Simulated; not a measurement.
C as a diamond polytype (sp³ carbon, nine stacked bilayers per cell) in space group P-3m1 (No. 164; Pearson symbol hP18) under volume change, the unnamed program at the r²SCAN level (PAW), shape and atoms relaxed at each volume.

| V (Å³/atom) | E − E(relaxed) (meV/atom) | P (GPa) | gap on the k-mesh (eV) |
|---|---|---|---|
| 5.138 | 74.5 | 50.49 | 4.95 |
| 5.308 | 31.5 | 31.24 | 4.87 |
| 5.477 | 7.5 | 14.53 | 4.78 |
| 5.646 | 0.0 | 0.00 | 4.70 |
| 5.816 | 6.8 | -12.62 | 4.63 |
| 5.985 | 26.1 | -23.60 | 4.55 |
| 6.154 | 56.2 | -33.13 | 4.48 |

**Question.** What does a third-order Birch–Murnaghan fit give for V₀, B₀ and B′?

**Answer.** V₀ = 5.65 Å³/atom, B₀ = 451 GPa, B′ = 3.7.

**Question.** How does the gap respond to pressure near equilibrium?

**Answer.** dE_g/d ln V ≈ -2.6 eV, so dE_g/dP = −(dE_g/d ln V)/B₀ ≈ 5.8 meV/GPa (for the gap sampled on this mesh).

The start of the workflow was typed in or built on a structure type; the Crystallography Open Database copy checked does not list it. It is not the phase usual at ambient conditions (space group No. 194, 227). Symmetry was held in the r²SCAN relaxation; whether a distortion lowers the energy is not shown.

Potentials: the later of the program's two PAW sets.
